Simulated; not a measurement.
A starting guess for SiMo:

```yaml
crystal:
  lattice:
    - [5.48257, 0.00000, 0.00000]
    - [-2.74129, 4.74805, 0.00000]
    - [0.00000, 0.00000, 4.42396]
  atoms:
    - { symbol: Mo, position: [0.50000, 0.00000, 0.00000] }
    - { symbol: Mo, position: [0.50000, 0.50000, 0.00000] }
    - { symbol: Mo, position: [0.00000, 0.50000, 0.00000] }
    - { symbol: Si, position: [0.00000, 0.00000, 0.00000] }
    - { symbol: Si, position: [0.33333, 0.66667, 0.50000] }
    - { symbol: Si, position: [0.66667, 0.33333, 0.50000] }
```

Question: What pressure does the unnamed program at the PBE level (PAW) find here?

Answer: -13.6 GPa.

Question: Cell and atoms are relaxed under the start's symmetry. What changes?

Answer: The volume shrinks by 9.5 % and the energy changes by -88 meV/atom; space group P6/mmm. Structure at the end of this first relaxation, on a coarse k-mesh:
```yaml
crystal:
  lattice:
    - [5.35167, 0.00000, 0.00000]
    - [-2.67584, 4.63468, 0.00000]
    - [0.00000, 0.00000, 4.20101]
  atoms:
    - { symbol: Mo, position: [0.50000, 0.00000, 0.00000] }
    - { symbol: Mo, position: [0.50000, 0.50000, 0.00000] }
    - { symbol: Mo, position: [0.00000, 0.50000, 0.00000] }
    - { symbol: Si, position: [0.00000, 0.00000, 0.00000] }
    - { symbol: Si, position: [0.33333, 0.66667, 0.50000] }
    - { symbol: Si, position: [0.66667, 0.33333, 0.50000] }
```

A made-up cell: these elements were put on the sites of a structure type; neither database checked (COD, Materials Project) lists it. Its standing as an ambient phase is unchecked. Symmetry was held in the PBE relaxation; whether a distortion lowers the energy is not shown. No spin polarisation was allowed.

Potentials: the later of the program's two PAW sets.
